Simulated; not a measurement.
InBi:
```
CELL_PARAMETERS angstrom
      2.23707     1.29157     3.65176
     -2.23707     1.29157     3.65176
      0.00000    -2.58315     3.65176
ATOMIC_POSITIONS crystal
  In 0.00000 0.00000 0.00000
  Bi 0.50000 0.50000 0.50000
```

Relaxed with PBE. Special points in fractions of this cell's reciprocal vectors: Γ (0.000, 0.000, 0.000); T (0.500, 0.500, 0.500); H2 (0.750, 0.250, 0.500); H0 (0.500, -0.250, 0.250); L (0.500, 0.000, 0.000); S0 (0.375, -0.375, 0.000); S2 (0.625, 0.000, 0.375); F (0.500, 0.000, 0.500).

Problem. List the band energies nearest the Fermi level at these points for PBE (plane waves, PAW).

Solution. In eV from the Fermi level; about four levels below and three above (degenerate sets whole), none deeper than 8.9 eV; points with the same levels are listed once.

```
k                     below                above
--  -----------------------  -------------------
Γ                     -2.01       0.07 0.07 0.07
T                     -6.18       0.45 0.45 1.59
H2        -4.81 -3.23 -3.23  1.87 2.90 6.29 6.29
L                     -6.18       0.45 0.45 1.60
S0  -4.98 -3.64 -1.34 -0.56       5.11 5.72 6.05
F   -4.10 -3.62 -1.93 -1.92       3.42 7.74 7.74
```

Space group Fm-3m (rock salt). The cell is a constructed one: a structure type filled with these elements; neither database checked (COD, Materials Project) lists it. COD files the formula under space group No. 129, so this cell is another polymorph or a model. Its standing as an ambient phase is unchecked. Symmetry was held in the PBE relaxation; its stability against distortions is not shown here. Point labels and valley counts follow the cell and symmetry of the run, lower than the named group. Scalar-relativistic: spin–orbit coupling is off unless named, which matters more the heavier the elements.

Potentials: the later of the program's two PAW sets.
